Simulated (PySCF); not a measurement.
A molecule has these computed properties:

dipole moment (PBE/def2-TZVP, PySCF; gas phase, geometry PBE0-D3(BJ)/def2-SVP): 1.63 D
dipole moment (ωB97X/def2-TZVP, PySCF; gas phase, geometry PBE0-D3(BJ)/def2-SVP): 1.78 D
orbital gap (PBE/def2-TZVP, PySCF; gas phase, geometry PBE0-D3(BJ)/def2-SVP): 7.39 eV
orbital gap (ωB97X/def2-TZVP, PySCF; gas phase, geometry PBE0-D3(BJ)/def2-SVP): 14.05 eV
mean static polarisability (ωB97X/def2-TZVP, PySCF; gas phase, geometry PBE0-D3(BJ)/def2-SVP): 57.7 bohr³
highest occupied level (ωB97X/def2-TZVP, PySCF; gas phase, geometry PBE0-D3(BJ)/def2-SVP): -10.93 eV
mean static polarisability (PBE/def2-TZVP, PySCF; gas phase, geometry PBE0-D3(BJ)/def2-SVP): 60.4 bohr³
highest occupied level (PBE/def2-TZVP, PySCF; gas phase, geometry PBE0-D3(BJ)/def2-SVP): -7.03 eV

**Question.** Which substance is it?
A. C3H7FOSi (SMILES C[C@@H](F)[SiH2]C=O)
B. C7H8O (SMILES Cc1ccc(O)cc1)
C. C4H6ClF (SMILES CC/C(F)=C/Cl)
D. C5H9F (SMILES CC1(F)CCC1)

**Answer.** D, C5H9F (SMILES CC1(F)CCC1). The others differ: C3H7FOSi (SMILES C[C@@H](F)[SiH2]C=O) has orbital gap 2.73 eV (PBE/def2-TZVP, PySCF; gas phase, geometry r2SCAN-D4/def2-SVP) and highest occupied level -5.55 eV (PBE/def2-TZVP, PySCF; gas phase, geometry r2SCAN-D4/def2-SVP); C4H6ClF (SMILES CC/C(F)=C/Cl) has orbital gap 4.99 eV (PBE/def2-TZVP, PySCF; gas phase, geometry ωB97X-D3(BJ)/def2-SVP) and highest occupied level -5.83 eV (PBE/def2-TZVP, PySCF; gas phase, geometry ωB97X-D3(BJ)/def2-SVP); C7H8O (SMILES Cc1ccc(O)cc1) has orbital gap 4.09 eV (PBE/def2-TZVP, PySCF; gas phase, geometry ωB97X-D3(BJ)/def2-SVP) and highest occupied level -5.24 eV (PBE/def2-TZVP, PySCF; gas phase, geometry ωB97X-D3(BJ)/def2-SVP).
